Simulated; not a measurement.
## From formation energies to a reaction energy: In4Sb

Computed with an electronic-structure code, DFT PBE, scalar-relativistic, plane waves, PAW. All cells share a 420 eV cutoff and Γ-centred k meshes spaced at most about 0.3 Å⁻¹ (about 0.25 or finer for metals, 2π included). No spin polarisation.

The zero of energy is the elements' standard structures at the same level; no fitted shifts are applied.

All energies are static (0 K, no zero-point motion). These runs have no spin–orbit coupling, which can matter for Sb.

A trial structure of In4Sb (reached from: random cell; relaxed: space group P6/mmm (No. 191), a = 6.456 Å, c = 5.641 Å) has a formation energy of 0.371 eV/atom. At its composition the lowest mixture among the elements and 5 reference phases computed alike (others may be missing) consists of these:

| phase | source | ΔE_f (eV/atom) |
| --- | --- | --- |
| In (solid) | element | -0.002 |
| InSb (F-43m) | COD | -0.128 |

The lowest database cell of In (-0.002) lies slightly below the reference, hence the non-zero entry.

Task: Write the balanced decomposition and find its energy per atom, per formula unit and per mole of formula units.

Result: Balancing In and Sb gives In4Sb → 3 In + InSb. The left side holds 5 atoms, and the products take 3/5 (In) and 2/5 (InSb) of them. The mixture therefore lies at 3/5 × (-0.002) + 2/5 × (-0.128) = -0.052 eV/atom. The reaction energy is -0.052 − (0.371) = -0.423 eV/atom. Times 5 atoms that is -2.115 eV per In4Sb, and times 96.485 it is -204 kJ per mole of In4Sb. Decomposition is downhill, so the trial structure is unstable against this mixture.
